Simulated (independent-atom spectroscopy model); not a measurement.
X-ray reflectivity of SiO₂ / Ta / Zr / MgO / GaN

Model calculation of the specular X-ray reflectivity by Parratt recursion with Névot-Croce roughness and Henke factors; no beam divergence or background; θ is the grazing angle of incidence, not 2θ. Photon energy 8047.8 eV; layers from the top.

| layer | density (g/cm³) | thickness (nm) | roughness of its top (nm) |
| --- | --- | --- | --- |
| SiO₂ | 1.96 | 2.01 | 0.67 |
| Ta | 15.94 | 7.64 | 0.67 |
| Zr | 6.31 | 20.9 | 0.87 |
| MgO | 3.25 | 49.2 | 0.88 |
| GaN | 6.15 | substrate | 0.43 |

```csv
θ (°),log₁₀ R
0.06,-0.01
0.07,-0.01
0.08,-0.01
0.09,-0.01
0.1,-0.01
0.11,-0.01
0.12,-0.01
0.13,-0.02
0.14,-0.02
0.15,-0.02
0.16,-0.02
0.17,-0.02
0.18,-0.02
0.19,-0.03
0.2,-0.03
0.21,-0.03
0.22,-0.03
0.23,-0.03
0.24,-0.03
0.25,-0.04
0.26,-0.04
0.27,-0.04
0.28,-0.04
0.29,-0.05
0.3,-0.05
0.31,-0.05
0.32,-0.06
0.33,-0.07
0.34,-0.07
0.35,-0.08
0.36,-0.09
0.37,-0.11
0.38,-0.12
0.39,-0.14
0.4,-0.15
0.41,-0.14
0.42,-0.15
0.43,-0.18
0.44,-0.21
0.45,-0.22
```

Away from its ends the grid shows no minima deeper than 0.02 in log₁₀ R, and log₁₀ R is -0.2 at 0.45°.
